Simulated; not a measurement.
LaAlO₃:
Space group R-3c, hexagonal axes (No. 167); a = 5.353 Å, b = 5.353 Å, c = 13.049 Å, α = 90.00°, β = 90.00°, γ = 120.00°

| atom | site | symmetry | x | y | z |
|---|---|---|---|---|---|
| La | 6a | 32 | 0.0000 | 0.0000 | 0.2500 |
| Al | 6b | -3. | 0.0000 | 0.0000 | 0.0000 |
| O | 18e | .2 | 0.4641 | 0.4641 | 0.2500 |
(The calculation used a cell of 10 atoms; values per cell refer to that cell.)

Relaxed at zero pressure with DFT-PBEsol with PAW potentials.

Task: The volume is raised by 6 % and shape and atoms relax at that volume. What pressure results, and how do the axes share the change?

Result: -10.0 GPa; a 2.0 %, b 2.0 %, c 1.9 %; the energy rises by 21 meV/atom.

Task: The gap sampled on the k-mesh is 3.94 eV before. And after?

Result: 4.01 eV.

Task: Give the new structure.

Result: 
Space group R-3c, hexagonal axes (No. 167); a = b = 5.460 Å, c = 13.298 Å, α = β = 90.00°, γ = 120.00°

| atom | site | symmetry | x | y | z |
|---|---|---|---|---|---|
| La | 6a | 32 | 0.0000 | 0.0000 | 0.2500 |
| Al | 6b | -3. | 0.0000 | 0.0000 | 0.0000 |
| O | 18e | .2 | 0.4556 | 0.4556 | 0.2500 |

The phase is kept; no other phase was compared at this pressure.

The PBEsol relaxation kept the symmetry of its start; of distortions, only those at the zone centre were tested, and only at zero pressure, not in the expanded cell. Scalar-relativistic: spin–orbit coupling is off unless named, which matters more the heavier the elements.

Potentials: the later of the program's two PAW sets.
